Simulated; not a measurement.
# K2AlS5, settings compared

Input:

```yaml
crystal:
  lattice:
    - [6.6126, 0.0, 0.0]
    - [0.0, 6.6126, 0.0]
    - [0.0, 0.0, 4.100588]
  atoms:
    - { symbol: K, position: [0.0, 0.5, 0.5] }
    - { symbol: K, position: [0.5, 0.0, 0.5] }
    - { symbol: Al, position: [0.0, 0.0, 0.0] }
    - { symbol: S, position: [0.0, 0.0, 0.5] }
    - { symbol: S, position: [0.219, 0.219, 0.0] }
    - { symbol: S, position: [0.781, 0.219, 0.0] }
    - { symbol: S, position: [0.781, 0.781, 0.0] }
    - { symbol: S, position: [0.219, 0.781, 0.0] }
  symmetry: { tolerance: 0.0003 }
kpoints:
  mp_grid: { grid: [3, 3, 5], shift: [0, 0, 0] }
magnetization:
  spin_polarized: false
scf:
  occupations: { method: gaussian, width: 0.0229 }
hamiltonian:
  pseudopotentials: { kind: paw }
  xc: pbe
basis:
  ecutwfc: 420
output:
  forces: true
  stress: true
  eigenvalues: true
```

Launch command:

```bash
dft run input.yaml --threads 1 --pin off --max-ram 2560MiB --backend cpu --events-out ev --progress --plain --runs-dir out
```

Origin of the cell: a known structure type with other elements, at an estimated volume, so it need not be a known compound.

Output of this run (shortened):

```
SCF iter   1: F=—  HF=-8122.019454 eV  Δρ=6.65e-3  dr2=1.30e-1
SCF iter   2: F=—  HF=-8121.991561 eV  Δρ=2.46e-3  dr2=2.66e-2  defer=31
SCF iter   3: F=—  HF=-8121.988637 eV  Δρ=1.23e-3  dr2=5.15e-3  defer=31
SCF iter   4: F=—  HF=-8121.987730 eV  Δρ=3.63e-4  dr2=4.93e-4  defer=4
SCF iter   5: F=—  HF=-8121.987655 eV  Δρ=1.33e-4  dr2=5.29e-5  defer=31
SCF iter   6: F=—  HF=-8121.987803 eV  Δρ=1.03e-4  dr2=2.08e-5  defer=31
SCF iter   7: F=—  HF=-8121.987806 eV  Δρ=3.64e-5  dr2=5.40e-6  defer=31
SCF iter   8: F=—  HF=-8121.987806 eV  Δρ=1.63e-5  dr2=9.74e-7  defer=31
SCF iter   9: F=-8121.987806 eV  HF=-8121.987806 eV  Δρ=1.63e-6  dr2=5.35e-9
SCF 1 converged in 9 iterations: F = -8121.987806 eV  dr2 = 5.35e-9
SCF converged after 9 iterations
Free energy (F): -8121.987806 eV
Harris-Foulkes:  -8121.987806 eV  (|F-HF|=1.47e-9)
Internal energy: -8121.982919 eV  (E = F + TS)
E sigma→0 (E₀):  -8121.985363 eV
Entropy (-TS):   -0.004887 eV (-0.611 meV/atom)
Fermi energy:    4.857669 eV
--- Per-component energies (eV) ---
  E_band       = -206.672964
  E_kinetic    = 1092.044299
  E_local      = -2120.576897  (includes V_loc(G=0)·N_el)
  E_nonlocal   = 183.594868
  E_hartree    = 766.255004
  E_xc         = -803.849551
  E_vxc        = -806.409825  (∫ρ·V_xc dr)
  E_paw        = -5034.500642  (= ΣΔE_a)
  E_vpaw       = -87.834781  (= ΣTr[D̂ρ^β])
  E_aug_tail   = -0.000000  (compensation charges beyond the density's cutoff)
  E_ewald      = -2204.950001
  E_smearing   = -0.004887  (= −TS)
  Σ components = -8121.987806   (vs F -8121.987806, Δ=0.00e0)
--- Forces (eV/Å), atoms counted from 1 ---
  atom   1  K      0.000000    -0.000000     0.000000
  atom   2  K      0.000000     0.000000     0.000000
  atom   3  Al     0.000000     0.000000     0.000000
  atom   4  S      0.000000     0.000000     0.000000
  atom   5  S      3.031192     3.031192     0.000000
  atom   6  S     -3.031192     3.031192     0.000000
  atom   7  S     -3.031192    -3.031192     0.000000
  atom   8  S      3.031192    -3.031192     0.000000
  max |Σ_I F_I| component: 8.88e-16 eV/Å
--- Stress (GPa, compression-positive) ---
       19.501760       0.000000       0.000000
        0.000000      19.501760       0.000000
        0.000000       0.000000      20.636203
  P = ⅓ Tr σ = 19.8799 GPa (198.799 kbar)
```

The same input was run again with these changes:

1. `scf.mixing.preconditioner` default → none; `kpoints.mp_grid.shift` [0, 0, 0] → [0.5, 0.5, 0.5]
2. `kpoints.mp_grid.shift` [0, 0, 0] → [0.5, 0.5, 0.5]
3. `scf.occupations.width` 0.0229 → default; `scf.occupations.method` gaussian → tetrahedron_uncorrected; `scf.algorithm` default → direct_min
4. `kpoints.mp_grid.grid` [3, 3, 5] → [3, 2, 6]; `scf.max_iter` default → 60

| run | end | SCF iterations | P (GPa) | max force component (eV/Å) | moment (μB) | ΔE(σ→0) (meV/atom) |
| --- | --- | --- | --- | --- | --- | --- |
| base | converged | 9 | 19.88 | 3.031 | – | 0 |
| 1 | converged | 7 | 19.93 | 2.920 | – | 1.47 |
| 2 | converged | 9 | 19.93 | 2.920 | – | 1.47 |
| 3 | input refused | 0 | – | – | – | – |
| 4 | converged | 10 | 19.75 | 3.113 | – | -5.84 |

Energies are compared only where functional, datasets, charge and starting cell are the same.

Not properties of the system: run 4 (a mesh that breaks the symmetry).

Caveats of the base run: no moments, though an odd count or open d shells may carry them; the k mesh is coarse if the cell is a metal.

Run 4: the k mesh keeps only part of the crystal's symmetry.

Time of the base run: 3.9 s on 1 thread of Arm Neoverse V2, with other jobs on the host, peak memory 0.38 GiB, from the program's own first density.
